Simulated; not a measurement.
SnSe (zinc blende, space group No. 216) at seven volumes, plane-wave PAW PBEsol, scaled uniformly. One row is withheld.

```
V (Å³/atom)  P (GPa)
-----------  -------
33.673          3.32
34.783             ?
35.893          0.92
37.003         -0.08
38.113         -0.99
39.223         -1.78
40.334         -2.49
```

Problem. Fit the shown pressures and predict the withheld one.

Solution. P = (3/2)B₀(x^(7/2) − x^(5/2))[1 + (3/4)(B′ − 4)(x − 1)] with x = (V₀/V)^(2/3). Least squares on the six rows gives V₀ = 36.903 Å³/atom, B₀ = 31.9 GPa, B′ = 2.86. At V = 34.783, x = 1.0402 and P = 2.05 GPa. The run itself gave 2.03 GPa.

Space group F-43m (zinc blende). The start of the workflow was typed in or built on a structure type; neither database checked (COD, Materials Project) lists it. It is not the phase usual at ambient conditions (space group No. 62). The cell was relaxed with PBEsol under the symmetry of its start. At this level the phase is mechanically unstable. Scalar-relativistic: spin–orbit coupling is off unless named, which matters more the heavier the elements.

Potentials: the earlier of the program's two PAW sets. The files were generated under PBE; for other functionals the program regenerates the frozen cores, and for LDA and PBEsol the local potential too.
